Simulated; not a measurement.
TiGe:
```
CELL_PARAMETERS angstrom
     -1.64909     1.64909     6.62447
      1.64909    -1.64909     6.62447
      1.64909     1.64909    -6.62447
ATOMIC_POSITIONS crystal
  Ti 0.00785 0.00785 0.00000
  Ti 0.75785 0.25785 0.50000
  Ge 0.40815 0.40815 0.00000
  Ge 0.15815 0.65815 0.50000
```

This is the PBE-relaxed structure.

**Question.** All from PBE (plane waves, PAW), unless another level is named. Give the electronic character.

**Answer.** metallic (no gap).

**Question.** Next, the density of states at the Fermi level?

**Answer.** 0.94 states/eV per atom (mean over ±0.08 eV).

**Question.** And the formation energy from the elements (no fitted shifts)?

**Answer.** -0.26 eV/atom.

Space group I4_1md. The cell is a constructed one: a structure type filled with these elements; neither database checked (COD, Materials Project) lists it. Its standing as an ambient phase is unchecked. The cell was relaxed with PBE under the symmetry of its start; whether a distortion lowers the energy is not shown. No spin polarisation was allowed. The references are the lowest solids computed at this level, not always the standard phases. Spin–orbit coupling is left out wherever it is not named.

Potentials: the later of the program's two PAW sets.
